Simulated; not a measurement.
Input:

Input:
```yaml
crystal:
  lattice:
    - [0.0, 2.6300033071, 2.6300033071]
    - [2.6300033071, 0.0, 2.6300033071]
    - [2.6300033071, 2.6300033071, 0.0]
  atoms:
    - { symbol: Na, position: [0.0, 0.0, 0.0] }
kpoints:
  mp_grid: { grid: [13, 13, 13] }
  band_path:
    path:
      - [[0.0, 0.0, 0.0], [0.5, 0.0, 0.5], [0.625, 0.25, 0.625]]  # Γ-X-U
      - [[0.375, 0.375, 0.75], [0.0, 0.0, 0.0], [0.5, 0.5, 0.5], [0.5, 0.25, 0.75], [0.5, 0.0, 0.5]]  # K-Γ-L-W-X
    npoints: 18
basis: { xc_grid: 2 }
hamiltonian:
  xc: pbesol
  pseudopotentials: { kind: paw }
scf:
  n_extra_bands: 8
  convergence: { dr2_threshold: 0.0000000001 }
  occupations: { method: gaussian, width: 0.1 }
checkpoint: { write: metal.run }
output:
  forces: true
  stress: true
  eigenvalues: true
  cutoff_correction: 700 eV
  dos:
    e_range: [-15.0, 12.0]
    de: 0.05
    nscf_kmesh: { grid: [20, 20, 20] }
    projected: { site_lists: { cell: [Na] } }
```

Output (shortened):

```
Pseudopotential: Na, paw, valence charge 9
Functional definition: PBEsol
Crystal: 1 atoms, lattice volume = 36.383 Å³
Basis set: ecut = 420 eV, 725 PW (Γ), exchange–correlation on 50×50×50 points (8 copies of the dense FFT grid, shifted against one another)
Bands: 13, of which v1, the nominal top of the filled ones, is band 5 counted from 1 (4 counted from 0)
Symmetry: 48 space group operations
Space group: Fm-3m (ITA 225), of the structure as read, at distance tolerance 3.3e-5 Å
k-points: 84 of 2197
SCF iter   1: F=—  HF=-1475.868771 eV  |F-HF|=—  |Δ(HF+E_count)|=         —  Δρ=1.72e-3  dr2=4.79e-4  ethr=1.77e-3  ⟨swp⟩=5.3  Hψ=6108  notcnv=0  defer=104
preconditioner: auto → none
SCF iter   2: F=—  HF=-1475.868264 eV  |F-HF|=—  |Δ(HF+E_count)|=   5.08e-4  Δρ=2.90e-4  dr2=1.24e-5  ethr=5.32e-6  ⟨swp⟩=2.6  Hψ=2151  notcnv=0  defer=108
SCF iter   3: F=—  HF=-1475.868277 eV  |F-HF|=—  |Δ(HF+E_count)|=   1.31e-5  Δρ=7.59e-5  dr2=1.13e-6  ethr=1.38e-7  ⟨swp⟩=2.2  Hψ=1170  notcnv=0  defer=108
SCF iter   4: F=—  HF=-1475.868279 eV  |F-HF|=—  |Δ(HF+E_count)|=   2.32e-6  Δρ=1.65e-5  dr2=3.09e-8  ethr=1.26e-8  ⟨swp⟩=2.4  Hψ=1212  notcnv=0  defer=108
SCF iter   5: F=—  HF=-1475.868279 eV  |F-HF|=—  |Δ(HF+E_count)|=   2.97e-8  Δρ=3.58e-6  dr2=1.43e-9  ethr=3.44e-10  ⟨swp⟩=2.0  Hψ=1160  notcnv=0  defer=108
SCF iter   6: F=-1475.868279 eV  HF=-1475.868279 eV  |F-HF|=1.82e-12  |Δ(HF+E_count)|=   1.39e-9  Δρ=1.10e-7  dr2=2.11e-12  ethr=1.11e-12  ⟨swp⟩=7.6  Hψ=4492  notcnv=0
SCF 1 converged in 6 iterations: F = -1475.868279 eV  dr2 = 2.11e-12
NSCF: frozen V_eff on 110 k-points
NSCF: frozen V_eff on 256 k-points
SCF converged after 6 iterations
Free energy (F): -1475.868279 eV
Harris-Foulkes:  -1475.868279 eV  (|F-HF|=1.82e-12)
Internal energy: -1475.865273 eV  (E = F + TS)
E sigma→0 (E₀):  -1475.866776 eV
Entropy (-TS):   -0.003006 eV (-3.006 meV/atom)
Estimated correction to a cutoff of 700 eV: -0.000339 eV
Fermi energy:    1.810326 eV
--- Per-component energies (eV) ---
  E_band       = -239.266505
  E_kinetic    = 120.204630
  E_local      = -1437.504499  (includes V_loc(G=0)·N_el)
  E_nonlocal   = 115.871431
  E_hartree    = 524.954676
  E_xc         = -37.663368
  E_vxc        = -48.682025  (∫ρ·V_xc dr)
  E_paw        = -253.451568  (= ΣΔE_a)
  E_vpaw       = -39.065352  (= ΣTr[D̂ρ^β])
  E_aug_tail   = -0.000019  (compensation charges beyond the density's cutoff)
  E_ewald      = -508.331249
  E_core_change = 0.054694  (= ΣΔE_core)
  E_smearing   = -0.003006  (= −TS)
  E_closure    = 0.000000  (closes the sum)
  Σ components = -1475.868279   (vs F -1475.868279, Δ=0.00e0)
  [band-id]    e_kinetic+e_local+e_nonlocal+2·e_hartree+e_vxc+e_vpaw+e_augmentation_tail = -239.266482   (vs E_band -239.266505, Δ=2.36e-5)
--- Forces (eV/Å), atoms counted from 1 ---
  atom   1  Na     0.00000000     0.00000000     0.00000000
  max |Σ_I F_I| component: 0.0 eV/Å
--- Stress (GPa, compression-positive) ---
        0.001299       0.000000       0.000000
        0.000000       0.001299       0.000000
        0.000000       0.000000       0.001299
  P = ⅓ Tr σ = 0.0013 GPa (0.013 kbar)
--- Band table (eV; the first three rows and the last of 84) ---
  k-point 0: bands = ["-50.9091", "-22.9758", "-22.9758", "-22.9758", "-1.5166", "12.9870", "12.9870", "12.9870", "14.1039", "14.6437", "14.6437", "14.6437", "17.3139"]
  k-point 1: bands = ["-50.9090", "-22.9780", "-22.9761", "-22.9761", "-1.4170", "11.5310", "12.7921", "12.7921", "14.1865", "14.9906", "14.9906", "15.6661", "17.0033"]
  k-point 2: bands = ["-50.9087", "-22.9840", "-22.9769", "-22.9769", "-1.1194", "9.6301", "12.4571", "12.4571", "13.7962", "15.6028", "15.6028", "16.1728", "16.1728"]
  k-point 83: bands = ["-50.9064", "-23.0022", "-22.9990", "-22.9894", "4.0774", "5.0216", "5.3363", "6.7499", "14.3798", "15.1907", "15.7621", "17.3162", "22.8258"]
```

Cost: around 7 core-seconds (rough) on shared cores.

This is a known high-pressure phase of the composition, computed here at zero pressure and temperature. The cell was relaxed with PBEsol under the symmetry of its start; whether a distortion lowers the energy is not shown.

Potentials: the later of the program's two PAW sets.

The program is a plane-wave DFT code.
